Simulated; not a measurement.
The relaxed structure here is a generated cell of SiW2: the first start was made by placing the elements on the sites of a structure type, and the end was not matched to a known phase here, so it may be hypothetical.

The end point of a relaxation of SiW2. Level of theory: r2SCAN (plane waves to 500 eV, PAW, scalar-relativistic).

```
CELL_PARAMETERS angstrom
      5.83404     0.00000     0.00000
     -2.91702     5.05242     0.00000
      0.00000     0.00000     5.39737
ATOMIC_POSITIONS crystal
  W  0.38704 0.38704 0.18699
  W  0.61296 0.00000 0.18699
  W  0.00000 0.61296 0.18699
  W  0.00000 0.38704 0.81301
  W  0.61296 0.61296 0.81301
  W  0.38704 0.00000 0.81301
  Si 0.00000 0.00000 0.00000
  Si 0.66667 0.33333 0.50000
  Si 0.33333 0.66667 0.50000
```

Q: Find the space group and the Wyckoff positions (tolerance 0.01 Å).

A: Space group P-31m (No. 162); a = 5.834 Å, b = 5.834 Å, c = 5.397 Å, α = 90.00°, β = 90.00°, γ = 120.00°

```csv
atom,site,symmetry,x,y,z
W,6k,..m,0.3870,0.3870,0.1870
Si,1a,-3.m,0.0000,0.0000,0.0000
Si,2d,3.2,0.3333,0.6667,0.5000
```

Q: Give the shortest distances between elements (the closest pairs, up to four, under 3.6 Å).

A: W–W 2.41 Å; Si–W 2.47 Å; Si–Si 3.37 Å.

* **Volume per atom**: 17.68 Å³
* **Band gap**: no gap (metallic)
* **Density of states at the Fermi level**: about 0.34 states/eV/atom (0.05 eV Fermi–Dirac broadening, 9×9×9 k-mesh)

No spin polarisation in the result.

The run could not lose the symmetry of its start, so the end can be a saddle point.
